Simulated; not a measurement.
A starting guess for C:

```yaml
crystal:
  lattice:
    - [2.46400, 0.00000, 0.00000]
    - [-1.23200, 2.13389, 0.00000]
    - [0.00000, 0.00000, 6.71100]
  atoms:
    - { symbol: C, position: [0.00000, 0.00000, 0.25000] }
    - { symbol: C, position: [0.00000, 0.00000, 0.75000] }
    - { symbol: C, position: [0.33333, 0.66667, 0.25000] }
    - { symbol: C, position: [0.66667, 0.33333, 0.75000] }
```

Q: What pressure does r²SCAN+D4 (plane waves, PAW) find here?

A: -3.7 GPa.

Q: Cell and atoms are relaxed under the start's symmetry. What changes?

A: The volume shrinks by 0.4 % and the energy changes by -1 meV/atom; space group P6_3/mmc. Structure at the end of this first relaxation, on a coarse k-mesh:
```yaml
crystal:
  lattice:
    - [2.45301, 0.00000, 0.00000]
    - [-1.22650, 2.12437, 0.00000]
    - [0.00000, 0.00000, 6.74182]
  atoms:
    - { symbol: C, position: [0.00000, 0.00000, 0.25000] }
    - { symbol: C, position: [0.00000, 0.00000, 0.75000] }
    - { symbol: C, position: [0.33333, 0.66667, 0.25000] }
    - { symbol: C, position: [0.66667, 0.33333, 0.75000] }
```

The r²SCAN+D4 relaxation kept the symmetry of its start.

Potentials: the earlier of the program's two PAW sets. The files were generated under PBE; for other functionals the program regenerates the frozen cores, and for LDA and PBEsol the local potential too.
